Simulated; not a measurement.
Starting cell, ZrN (rock salt):

```xyz
2
Lattice="0.0000 2.2974 2.2974 2.2974 0.0000 2.2974 2.2974 2.2974 0.0000" Properties=species:S:1:pos:R:3 pbc="T T T"
N      0.0000     0.0000     0.0000
Zr     2.2974     2.2974     2.2974
```

Scan: atom 2 (Zr, nearest neighbour N at 2.297 Å; its periodic images, 3.2 Å or more away, move with it) is displaced along Cartesian z, direction (0.000, 0.000, 1.000) in Cartesian axes, by s. The other atoms stay.

All values below come from PBE (plane waves to 420 eV, PAW, scalar-relativistic). k mesh 14×14×14 (Γ-centred), Fermi-Dirac smearing 0.05 eV. Compression counts positive. Left out: 4 of 11 points, with atoms too close for the PAW data. With partly filled bands, energies and forces of such displacements shift with the k mesh and the smearing. F∥ is the force on the atom along that direction. ZrN is run without spin polarisation. ZrN was relaxed with its symmetry unable to fall.

| s (Å) | F∥ (eV/Å) | P (GPa) |
|---|---|---|
| -0.414 | 5.146 | 20.9 |
| -0.276 | ? | 8.9 |
| -0.138 | 1.413 | ? |
| 0.000 | 0.000 | 0.0 |
| 0.138 | -1.413 | ? |
| 0.276 | ? | 8.9 |
| 0.414 | -5.146 | 20.9 |

**Question.** Some entries are withheld; supply them.

**Answer.** 
- -0.276, F∥ (eV/Å): 3.081
- -0.138, P (GPa): 2.2
- 0.138, P (GPa): 2.2
- 0.276, F∥ (eV/Å): -3.081

(A displaced cell: forces are minus the slopes of the energy, force constants its curvatures, and phonons follow from these.)
